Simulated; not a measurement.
Gd (bcc (W type), Im-3m) at seven volumes, the unnamed program at the PBEsol level (PAW), scaled uniformly. One row is withheld.

```json
[
 {"V (Å³/atom)": "28.042", "P (GPa)": "3.95"},
 {"V (Å³/atom)": "28.967", "P (GPa)": "2.42"},
 {"V (Å³/atom)": "29.891", "P (GPa)": "1.13"},
 {"V (Å³/atom)": "30.816", "P (GPa)": "0.00"},
 {"V (Å³/atom)": "31.740", "P (GPa)": "-0.98"},
 {"V (Å³/atom)": "32.665", "P (GPa)": "-1.86"},
 {"V (Å³/atom)": "33.589", "P (GPa)": "?"}
]
```

### Question
Fit the shown pressures and predict the withheld one.

### Answer
P = (3/2)B₀(x^(7/2) − x^(5/2))[1 + (3/4)(B′ − 4)(x − 1)] with x = (V₀/V)^(2/3). Least squares on the six rows gives V₀ = 30.811 Å³/atom, B₀ = 35.3 GPa, B′ = 3.66. At V = 33.589, x = 0.9441 and P = -2.60 GPa. The run itself gave -2.64 GPa.

The workflow started from an entry of the Crystallography Open Database (COD), which files this formula under 2 space groups. It is not the phase usual at ambient conditions (space group No. 194). Symmetry was held in the PBEsol relaxation. At this level the phase is mechanically unstable. Spin order of the final state: ferromagnetic, chosen from 3 collinear starts compared on coarse meshes (ties went to the first, and starts can fall back to one state), not a proven ground state. Caveat: open 4f shells can settle in a state that is not the lowest. No Hubbard U is applied. Scalar-relativistic: spin–orbit coupling is off unless named, which matters more the heavier the elements.

Potentials: the later of the program's two PAW sets.
